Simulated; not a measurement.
Phonons of a relaxed structure of BP by density-functional perturbation theory (low response-accuracy setting, no LO–TO term) at Γ and zone-boundary points with q components 0 or ½ of the primitive reciprocal vectors. The numbers are results of PBE (plane waves to 420 eV, PAW, scalar-relativistic), not measurements. Γ-centred k-mesh 12×12×12, Fermi–Dirac smearing 0.05 eV. The values are rounded to 5 cm⁻¹; in metals and narrow-gap cells they move by 10 % and more with mesh and smearing.

```yaml
crystal:
  lattice:
    - [0.00000, 2.27418, 2.27418]
    - [2.27418, 0.00000, 2.27418]
    - [2.27418, 2.27418, 0.00000]
  atoms:
    - { symbol: P, position: [0.00000, 0.00000, 0.00000] }
    - { symbol: B, position: [0.75000, 0.75000, 0.75000] }
```

Space group F-43m (No. 216), zinc blende type.

### Question
Are there soft modes? Where, and how strong?

### Answer
No instability shows at these points (nothing beyond 15i cm⁻¹, the threshold used here). Other wavevectors were not sampled, so this does not prove stability.

### Question
Give the phonon wavenumbers.

### Answer
```
q            wavenumbers (cm⁻¹; i marks imaginary)
-----------  -------------------------------------
Γ                                 0 (×3), 800 (×3)
L (½, 0, 0)           225 (×2), 505, 750, 755 (×2)
X (½, ½, 0)           315 (×2), 525, 700 (×2), 780
```

No spin polarisation in the result.
